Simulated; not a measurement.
# Polymorphs and borrowed structures of Tl3GaF6

Tl3GaF6 was placed in 6 structures, taken from a database of computed structures, borrowed from other compounds or built from prototypes, and relaxed with PBEsol and then r2SCAN+rVV10, symmetry kept. Energies are static, from a final single point; gaps are the least over its mesh and special points. Computed values for non-magnetic cells; some structures come from databases, others from prototypes and may be hypothetical.

```csv
start,ends in,volume (Å³/atom),"energy, r2SCAN+rVV10 (meV/atom)","gap, r2SCAN+rVV10 (eV)",shaken (PBEsol)
Na3GdBr6 type (No. 146),R-3,17.33,0,4.07,not tested
Li3ErBr6 type (No. 5),C2,21.25,91,3.99,not tested
Cs3YF6 type (No. 139),I4/mmm,18.09,72,3.19,not tested
database cell Fm-3m (10 atoms),Fm-3m,17.70,30,3.40,not tested
K3RuF6 type (No. 139),Fm-3m,17.70,30,3.40,not tested
Sm3AuO6 type (No. 2),C2/m,16.45,88,2.89,not tested
```
Energies count from the lowest cell; the last column tells what a randomly displaced small cell does when relaxed without symmetry, which tests only the distortions that fit it.

Of the symmetric cells the lowest is the one started from Na3GdBr6 type (No. 146), which ends in R-3 (No. 148), 30 meV an atom below the next (K3RuF6 type (No. 139)). Other structures, not tried here, could lie lower.

The start from database cell Fm-3m (10 atoms) relaxes into the same structure as K3RuF6 type (No. 139).

The cells in order of energy (the first three):
- Na3GdBr6 type (No. 146): R-3, 17.33 Å³ an atom. Around Tl lie 6 F at 2.77–2.78 Å; around Tl lie 6 F at 2.70 Å; around Ga lie 6 F at 1.90 Å; around F lie 1 Ga at 1.90 Å and 3 Tl at 2.70–2.78 Å.
- K3RuF6 type (No. 139): Fm-3m, 17.70 Å³ an atom. Tl has 12 F at 3.17 Å; Tl has 6 F at 2.57 Å; Ga has 6 F at 1.89 Å; F has 1 Ga at 1.89 Å and 5 Tl at 2.57–3.17 Å.
- Cs3YF6 type (No. 139): I4/mmm, 18.09 Å³ an atom. Tl has 4 F at 2.65 Å; Tl has 2 F at 2.69 Å; Ga has 6 F at 1.86–1.97 Å; F has 1 Ga at 1.86 Å and 2 Tl at 2.65 Å; F has 1 Ga at 1.97 Å and 1 Tl at 2.69 Å.

The lowest symmetric cell:
```
CELL_PARAMETERS angstrom
3.27552 1.89112 4.66165
-3.27552 1.89112 4.66165
0.00000 -3.78225 4.66165
ATOMIC_POSITIONS crystal
Tl 0.74319 0.74319 0.74319
Tl 0.48943 0.48943 0.48943
Tl 0.23571 0.23571 0.23571
Ga 0.98947 0.98947 0.98947
F 0.69971 0.86683 0.16173
F 0.16173 0.69971 0.86683
F 0.86683 0.16173 0.69971
F 0.11207 0.81735 0.27932
F 0.81735 0.27932 0.11207
F 0.27932 0.11207 0.81735
```

Spin-orbit coupling is left out; in compounds of Pb, Bi, Tl or Hg it can lower a gap by up to about 1 eV, split its edges or invert the bands.

Wall time of the runs with 10 atoms in the input: r2SCAN+rVV10 single point (6 runs), 8.3 s to 2 min each; PBEsol relaxation (6 runs), 15 s to 2.9 min each; r2SCAN+rVV10 relaxation (6 runs), 38 s to 2.7 min each. They ran on 4 threads of various Arm Neoverse and Intel Xeon processors. Launch command: `dft run input.yaml --threads 4 --pin off --max-ram 4608MiB --backend cpu --events-out ev --progress --plain --runs-dir out`. Each time covers all that its run computed. The hosts were shared, and the program was a development build.
